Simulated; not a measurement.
## Zn3SeS2 and its competing phases

Level of theory: DFT PBE, scalar-relativistic, plane waves, PAW. All cells share a 420 eV cutoff and Γ-centred k meshes spaced at most about 0.3 Å⁻¹ (2π included). No spin polarisation.

Energies over the elements count from the elements' standard structures at the same level, with no fitted energy shifts.

Temperature and zero-point effects are left out. The reference forms of S and Se are held partly by dispersion forces, which this level lacks.

The competitors are the elements and 5 reference phases of this chemical system (from databases or known types: Zn2SeS, ZnS, ZnS2, ZnSe, ZnSe2), relaxed at the same level; other known phases may be missing.

The candidate was reached from: Se and S ordered on zinc blende sites.

```
Zn Se S
1.0
    -1.95879    1.95879    8.30710
     1.95879   -1.95879    8.30710
     1.95879    1.95879   -8.30710
Zn Se S
3 1 2
Direct
  0.66071 0.66071 0.00000
  0.00000 0.00000 0.00000
  0.33929 0.33929 0.00000
  0.75000 0.25000 0.50000
  0.08035 0.58035 0.50000
  0.41965 0.91965 0.50000
```

The lowest competing mixture at this composition:

| phase | space group | source | share of atoms | ΔE_f (eV/atom) |
| --- | --- | --- | --- | --- |
| ZnS | F-43m (No. 216) | COD | 0.6667 | -0.822 |
| ZnSe | F-43m (No. 216) | Materials Project | 0.3333 | -0.713 |

Q: What are the hull's energy here, the candidate's formation energy and its margin?

A: The hull lies at -0.786 eV/atom, the weighted sum of the last column. The candidate has -0.778 eV/atom, which is 8 meV/atom above it. The candidate matches no cell in the subsets of the Crystallography Open Database and the Materials Project at hand. That margin is within the range where metastable phases are often made. Whether it is a true minimum wasn't tested by phonons.
